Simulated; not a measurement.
ZrSeS in space group P3m1 (No. 156; Zr on 1a, Se on 1c, S on 1b) at seven volumes, r²SCAN+D4 (plane waves, PAW), shape and atoms relaxed at each. One row is withheld.

```
V (Å³/atom)  P (GPa)  gap on the k-mesh (eV)
-----------  -------  ----------------------
22.411          3.72                    0.62
23.150          2.09                    0.79
23.889             ?                       ?
24.628          0.00                    0.99
25.367         -0.56                    1.03
26.105         -0.86                    1.07
26.844         -1.07                    1.09
```

Q: Fit the shown pressures and predict the withheld one.

A: Third-order Birch–Murnaghan: P = (3/2)B₀(x^(7/2) − x^(5/2))[1 + (3/4)(B′ − 4)(x − 1)] with x = (V₀/V)^(2/3). Least squares on the six rows gives V₀ = 24.647 Å³/atom, B₀ = 22.84 GPa, B′ = 12.55. At V = 23.889, x = 1.0210 and P = 0.86 GPa. The run itself gave 0.87 GPa.

Q: Do the same for the gap.

A: A parabola in y = ln(V/V₀) gives E_g = 0.99 + (2.4)y + (-15)y² eV; at y = -0.0312 that is 0.90 eV. The run gave 0.93 eV.

The workflow started from a Materials Project entry (that database holds measured and hypothetical structures alike); the Crystallography Open Database copy checked does not list it. With Se and S taken as one species the cell has the higher symmetry P-3m1, so it may be an ordered model of a mixed-site phase. Whether it is the stable phase at ambient conditions was not checked. The cell was relaxed with r²SCAN+D4 under the symmetry of its start; its stability against distortions is not shown here. No spin polarisation was allowed. Spin–orbit coupling is left out wherever it is not named.

Potentials: the later of the program's two PAW sets.
